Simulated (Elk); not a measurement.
## Band table of a virtual crystal with nuclear charges 57.15, 30.00

```
cell (Å)
  3.7500 0.0000 0.0000
  0.0000 3.7500 0.0000
  0.0000 0.0000 3.7500
atom  nuclear charge  fractional position
  1  57.15  0.5000 0.5000 0.5000
  2  30.00  0.0000 0.0000 0.0000
```

The cell is entry 9008827 of the Crystallography Open Database, unrelaxed.

Computed with Elk 11.2.3 (with local patches); functional PBEsol, scalar-relativistic. Settings: a Γ-centred 8×8×8 k mesh, Fermi–Dirac smearing of 0.054 eV, R·Kmax = 7.5, lmax = 8, sphere radii Z=57.15 3.08, Zn 2.64 bohr, no spin polarisation. Methods: all-electron APW+lo with Dirac cores.

This run: nuclear charge of La moved to 57.15.

Fractional nuclear charges stand for the mean of neighbouring elements (virtual-crystal approximation).

Spin–orbit coupling is left out of the bands (the Dirac cores keep it), which matters for the heavy atoms. Elk's basis wasn't converged run by run.

Path points, in fractions of the reciprocal vectors: Γ (0.000, 0.000, 0.000), X (0.000, 0.500, 0.000), M (0.500, 0.500, 0.000), R (0.500, 0.500, 0.500). The distance column jumps between branches of the path. Levels in eV from the Fermi level; bands 5 to 26, counted from the lowest band of the run. The gap is zero.

```
# k(1/Å) point b5 b6 b7 b8 b9 b10 b11 b12 b13 b14 b15 b16 b17 b18 b19 b20 b21 b22 b23 b24 b25 b26
0.000 Γ -16.44 -16.44 -16.44 -6.86 -6.86 -6.73 -6.73 -6.73 -6.01 -0.41 -0.41 1.20 1.20 1.20 1.28 1.28 1.28 1.49 4.53 4.53 4.53 5.29
0.168 - -16.52 -16.43 -16.43 -6.86 -6.85 -6.73 -6.73 -6.73 -5.85 -0.37 -0.32 1.12 1.20 1.20 1.26 1.28 1.28 1.48 3.76 3.76 4.55 4.84
0.335 - -16.73 -16.41 -16.41 -6.85 -6.80 -6.73 -6.73 -6.73 -5.40 -0.31 -0.27 0.99 1.20 1.20 1.22 1.30 1.30 1.46 2.86 2.86 4.36 4.59
0.503 - -16.97 -16.39 -16.39 -6.83 -6.75 -6.73 -6.73 -6.72 -4.74 -0.86 -0.12 1.05 1.15 1.19 1.19 1.32 1.32 1.45 2.15 2.15 4.62 4.66
0.670 - -17.16 -16.37 -16.37 -6.82 -6.73 -6.73 -6.72 -6.71 -3.94 -1.81 0.01 1.08 1.16 1.18 1.18 1.34 1.34 1.44 1.72 1.72 4.71 5.54
0.838 X -17.23 -16.37 -16.37 -6.82 -6.73 -6.73 -6.72 -6.69 -3.27 -2.55 0.08 1.05 1.17 1.17 1.20 1.34 1.34 1.43 1.58 1.58 4.73 6.21
1.005 - -17.22 -16.44 -16.36 -6.81 -6.75 -6.74 -6.73 -6.69 -3.36 -2.34 0.21 0.77 1.16 1.21 1.32 1.35 1.44 1.53 1.58 1.59 4.47 6.19
1.173 - -17.18 -16.63 -16.34 -6.80 -6.78 -6.75 -6.74 -6.68 -3.59 -1.80 0.52 0.57 1.16 1.22 1.27 1.39 1.58 1.62 1.67 1.78 3.90 6.09
1.340 - -17.14 -16.85 -16.31 -6.82 -6.80 -6.77 -6.77 -6.65 -3.86 -1.08 0.40 0.96 1.16 1.17 1.24 1.45 1.59 1.73 1.83 2.15 3.30 5.97
1.508 - -17.10 -17.02 -16.29 -6.84 -6.81 -6.79 -6.79 -6.62 -4.06 -0.34 0.36 0.82 1.16 1.23 1.26 1.53 1.59 1.89 1.92 2.52 2.86 6.09
1.676 M -17.08 -17.08 -16.29 -6.86 -6.82 -6.80 -6.80 -6.62 -4.14 0.30 0.36 0.36 1.15 1.26 1.26 1.56 1.60 1.94 1.94 2.69 2.69 5.95
1.873 - -17.05 -17.04 -16.30 -6.84 -6.81 -6.80 -6.78 -6.63 -4.05 -0.45 0.39 0.87 1.16 1.23 1.24 1.52 1.57 1.86 1.92 2.58 2.81 6.00
2.070 - -16.97 -16.93 -16.33 -6.82 -6.79 -6.78 -6.75 -6.67 -3.99 -1.02 0.44 1.02 1.15 1.16 1.16 1.44 1.51 1.65 1.88 2.46 3.12 5.58
2.268 - -16.82 -16.77 -16.36 -6.81 -6.77 -6.76 -6.73 -6.72 -4.44 -0.78 0.32 0.77 1.08 1.18 1.22 1.37 1.46 1.46 1.96 2.54 3.54 5.32
2.465 - -16.65 -16.61 -16.40 -6.83 -6.79 -6.75 -6.74 -6.72 -5.19 -0.30 0.00 0.76 1.12 1.20 1.25 1.32 1.35 1.46 2.37 2.94 4.00 5.25
2.663 - -16.50 -16.48 -16.43 -6.85 -6.85 -6.73 -6.73 -6.72 -5.79 -0.34 -0.29 1.09 1.18 1.20 1.27 1.29 1.29 1.48 3.45 3.70 4.38 5.27
2.860 Γ -16.44 -16.44 -16.44 -6.86 -6.86 -6.73 -6.73 -6.73 -6.01 -0.41 -0.41 1.20 1.20 1.20 1.28 1.28 1.28 1.49 4.53 4.53 4.53 5.29
3.068 - -16.48 -16.47 -16.47 -6.85 -6.85 -6.73 -6.73 -6.72 -5.76 -0.31 -0.31 1.09 1.17 1.17 1.28 1.28 1.29 1.48 3.34 3.94 3.94 5.79
3.275 - -16.59 -16.55 -16.55 -6.81 -6.81 -6.74 -6.74 -6.73 -5.12 -0.05 -0.05 0.74 1.05 1.05 1.33 1.36 1.36 1.45 2.37 3.07 3.07 6.43
3.482 - -16.72 -16.67 -16.67 -6.77 -6.77 -6.76 -6.74 -6.74 -4.36 -0.01 -0.01 0.50 0.96 0.96 1.37 1.38 1.49 1.49 2.09 2.52 2.52 6.17
3.689 - -16.83 -16.79 -16.79 -6.80 -6.76 -6.76 -6.70 -6.70 -3.81 -0.62 -0.62 0.77 1.13 1.13 1.26 1.43 1.58 1.58 2.36 2.78 2.78 4.77
3.897 - -16.91 -16.89 -16.89 -6.80 -6.75 -6.75 -6.66 -6.66 -3.39 -1.35 -1.35 0.58 1.23 1.23 1.25 1.48 1.55 1.55 2.82 3.80 3.80 3.98
4.104 - -16.96 -16.96 -16.96 -6.76 -6.74 -6.74 -6.62 -6.62 -2.79 -1.86 -1.86 -0.52 1.28 1.28 1.28 1.51 1.53 1.53 2.26 5.16 5.16 5.68
4.311 R -16.98 -16.98 -16.98 -6.72 -6.72 -6.72 -6.60 -6.60 -2.05 -2.05 -2.05 -1.58 1.30 1.30 1.30 1.54 1.54 1.54 2.13 6.47 6.47 6.88
4.509 - -17.00 -16.95 -16.94 -6.76 -6.74 -6.73 -6.63 -6.61 -2.77 -1.91 -1.83 -0.59 1.28 1.28 1.29 1.52 1.52 1.53 2.25 4.98 5.26 6.37
4.706 - -17.04 -16.85 -16.84 -6.80 -6.77 -6.74 -6.68 -6.63 -3.34 -1.50 -1.32 0.53 1.23 1.24 1.27 1.50 1.51 1.57 2.82 3.51 3.66 5.26
4.904 - -17.10 -16.70 -16.69 -6.82 -6.77 -6.74 -6.73 -6.65 -3.59 -1.04 -0.89 1.08 1.09 1.15 1.25 1.48 1.51 1.58 2.35 2.91 3.80 4.41
5.101 - -17.16 -16.54 -16.53 -6.80 -6.78 -6.75 -6.74 -6.67 -3.56 -1.57 -0.15 0.72 1.21 1.21 1.28 1.43 1.47 1.57 1.74 2.63 3.43 6.34
5.299 - -17.21 -16.41 -16.41 -6.81 -6.76 -6.73 -6.73 -6.69 -3.38 -2.27 0.26 0.57 1.20 1.29 1.31 1.36 1.37 1.58 1.60 1.69 4.34 6.21
5.496 X -17.23 -16.37 -16.37 -6.82 -6.73 -6.73 -6.72 -6.69 -3.27 -2.55 0.08 1.05 1.17 1.17 1.20 1.34 1.34 1.43 1.58 1.58 4.73 6.21
6.681 R -16.98 -16.98 -16.98 -6.72 -6.72 -6.72 -6.60 -6.60 -2.05 -2.05 -2.05 -1.58 1.30 1.30 1.30 1.54 1.54 1.54 2.13 6.47 6.47 6.88
6.890 - -17.00 -17.00 -16.89 -6.75 -6.75 -6.75 -6.64 -6.61 -2.87 -1.80 -1.80 -0.54 1.28 1.29 1.29 1.52 1.52 1.53 2.26 4.44 6.32 6.32
7.100 - -17.03 -17.03 -16.65 -6.79 -6.77 -6.77 -6.71 -6.61 -3.59 -1.11 -1.11 0.54 1.18 1.27 1.27 1.53 1.53 1.54 2.54 2.89 5.10 5.10
7.309 - -17.07 -17.07 -16.39 -6.84 -6.79 -6.79 -6.79 -6.62 -4.01 -0.17 -0.17 0.67 1.04 1.26 1.26 1.55 1.63 1.63 1.70 3.68 3.68 4.36
7.519 M -17.08 -17.08 -16.29 -6.86 -6.82 -6.80 -6.80 -6.62 -4.14 0.30 0.36 0.36 1.15 1.26 1.26 1.56 1.60 1.94 1.94 2.69 2.69 5.95
```

The Elk run behind this (2 atoms in its input) took 57 s of wall time on one thread of Arm Neoverse V1. The command was `OMP_NUM_THREADS=1 elk`. The host was shared, so the time is rough.
